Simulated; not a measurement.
**Cs2YTlI6 (Fm-3m), zone-centre modes**

Method: DFT PBE+D3(BJ), scalar-relativistic, plane waves, PAW. The runs took a 420 eV cutoff, a Γ-centred 4×4×4 mesh and Gaussian smearing (0.05 eV). Spin–orbit coupling is left out, which can shift energies with elements as heavy as these. No spin polarisation.

Zero of the scan (relaxed at this level; it needn't be the usual structure):

```
CELL_PARAMETERS angstrom
0.00000 6.29511 6.29511
6.29511 0.00000 6.29511
6.29511 6.29511 0.00000
ATOMIC_POSITIONS crystal
Cs 0.75000 0.75000 0.75000
Cs 0.25000 0.25000 0.25000
Y 0.00000 0.00000 0.00000
Tl 0.50000 0.50000 0.50000
I 0.76210 0.23790 0.23790
I 0.23790 0.23790 0.76210
I 0.23790 0.76210 0.76210
I 0.23790 0.76210 0.23790
I 0.76210 0.23790 0.76210
I 0.76210 0.76210 0.23790
```

Harmonic modes by finite displacements of 0.02 Å, without the LO–TO term.

Task: At this geometry, is the structure stable against these modes?

Result: No: 3 modes are unstable, the strongest at 25i cm⁻¹.

Task: List the wavenumbers in cm⁻¹.

Result: 25i, 25i, 25i, 0, 0, 0, 10, 10, 10, 15, 15, 15, 20, 20, 20, 33, 33, 33, 48, 48, 48, 85, 85, 85, 107, 107, 131, 161, 161, 161.

Cost: 1 run of about 6.6 core-minutes, on Arm Neoverse V1 (shared hosts).